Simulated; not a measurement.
The elements of this relaxed trial crystal are hidden behind letters.

```
lattice vectors (Å)
   4.1806    0.0000    0.0000
   0.0000    3.8355    2.1980
   0.0000   -3.8355    2.1980
fractional positions
X 0.0000 0.5558 0.5558
Z 0.0000 0.2361 0.9042
Z 0.0000 0.9042 0.2361
Z 0.5000 0.5953 0.2610
Z 0.5000 0.2610 0.5953
Q 0.5000 0.9473 0.9473
```

All numbers below come from DFT PBE, scalar-relativistic, plane waves, PAW. The final run on the 6-atom cell used 420 eV, a Γ-centred 10×10×10 mesh, 0.10 eV smearing and no spin polarisation.

```
Space group                                 : Amm2 (No. 38)
Conventional cell                           : a = 4.181 Å, b = 7.671 Å, c = 4.396 Å
Volume per atom                             : 11.75 Å³
Density                                     : 7.88 g/cm³
Energy over the elements                    : −0.33 eV/atom
Gap on the 10×10×10 mesh of the 6-atom cell : 0 eV (a metal)
```

Energies are uncorrected and count from the elements' standard states at the same level.

Q: X is a p-block element of period 3, Z is a d-block element of period 4 and Q is a p-block element of period 4. Which elements are they?

A: X = Al, Z = Ni, Q = Ge, so the formula is AlNi4Ge. Density times volume gives a mean mass of 7.88 × 11.75/1.6605 = 55.8 u per atom, and this set has 55.7 u. Al is surrounded by 10 Ni at 2.49–2.59 Å and 2 Ge at 2.71 Å; Ni on its first site is surrounded by 3 Al at 2.49–2.59 Å, 2 Ge at 2.51 Å and 7 Ni at 2.53–2.62 Å; around Ge lie 10 Ni at 2.47–2.62 Å and 2 Al at 2.71 Å; 1 more site not described. Other sets within the hints have nearly the same mass, so mass alone doesn't settle it; this one was computed.

Trial moments died out on the coarse mesh, so the last step has no spin; another magnetic start might hold. This cell was reached by moving the atoms of another relaxed cell at random and relaxing again, last within the group found; it had no such test of its own.

Wall-clock times with 6 atoms in the input, where recorded: PBE single point (2 runs), 1.7 to 7 s each; PBE cell relaxation, 92 s. They ran on 4 threads of Arm Neoverse V2. Launch command: `dft run input.yaml --threads 4 --pin off --max-ram 8192MiB --backend cpu --events-out ev --progress --plain --runs-dir out`. The times give a sense of scale, and aren't a controlled comparison. The hosts were shared with other jobs. The program was a development build.
